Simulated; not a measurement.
TiP (CsCl type, space group No. 221) at seven volumes, DFT-PBEsol with PAW potentials, scaled uniformly. One row is withheld.

| V (Å³/atom) | P (GPa) |
|---|---|
| 12.765 | 17.24 |
| 13.185 | 10.62 |
| 13.606 | 4.86 |
| 14.027 | 0.00 |
| 14.448 | ? |
| 14.869 | -7.88 |
| 15.289 | -11.03 |

Q: Fit the shown pressures and predict the withheld one.

A: Third-order Birch–Murnaghan: P = (3/2)B₀(x^(7/2) − x^(5/2))[1 + (3/4)(B′ − 4)(x − 1)] with x = (V₀/V)^(2/3). Least squares on the six rows gives V₀ = 14.025 Å³/atom, B₀ = 151.7 GPa, B′ = 3.99. At V = 14.448, x = 0.9804 and P = -4.25 GPa. The run itself gave -4.20 GPa.

Space group Pm-3m (CsCl type). A made-up cell: these elements were put on the sites of a structure type; neither database checked (COD, Materials Project) lists it. COD files the formula under space group No. 194. Its standing as an ambient phase is unchecked. The cell was relaxed with PBEsol under the symmetry of its start. At this level the phase is mechanically unstable. The run is not spin-polarised.

Potentials: the earlier of the program's two PAW sets. The files were generated under PBE; for other functionals the program regenerates the frozen cores, and for LDA and PBEsol the local potential too.
